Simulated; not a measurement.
# Two-dimensional MnP4Si2, first-principles data

MnP4Si2:
```
CELL_PARAMETERS angstrom
      3.51755     0.00000     0.00000
     -1.75877     3.04628     0.00000
      0.00000     0.00000    44.00000
ATOMIC_POSITIONS crystal
  P  0.33333 0.66667 0.39877
  Si 0.66667 0.33333 0.42167
  P  0.66667 0.33333 0.47271
  Mn 0.00000 0.00000 0.50000
  P  0.33333 0.66667 0.52729
  Si 0.33333 0.66667 0.57833
  P  0.66667 0.33333 0.60123
```
The run is spin-polarised; directions of the spins, atom by atom: 0 0 0 ↑ 0 0 0.
Free-standing layer in the xy plane with vacuum along z and no interaction between images.

Method: the unnamed program at the PBE level (PAW). Lattice and atoms are relaxed at this level; other levels are named.

### Structure

```json
{
 "In-plane lattice": "a = 3.518 Å",
 "distance_between_the_outermost_nuclei": "8.91 Å"
}
```

### Electronic structure

```json
{
 "electronic_character": "metallic",
 "work_function": "5.07 eV"
}
```

### Magnetism

```json
{
  "magnetic_order": "ferromagnetic",
  "net_moment": "0.34 μB per atom"
}
```

Space group P-3m1 (MA2Z4 (octahedral core, outer Z over the far inner Z)-type). The layer was typed in or built on a layer type; whether it exists free-standing was not checked. The PBE relaxation kept the symmetry of its start; whether a distortion lowers the energy is not shown. Spin order of the final state: ferromagnetic, chosen from 3 collinear starts compared on coarse meshes (ties went to the first, and starts can fall back to one state), not a proven ground state.

Potentials: the later of the program's two PAW sets.
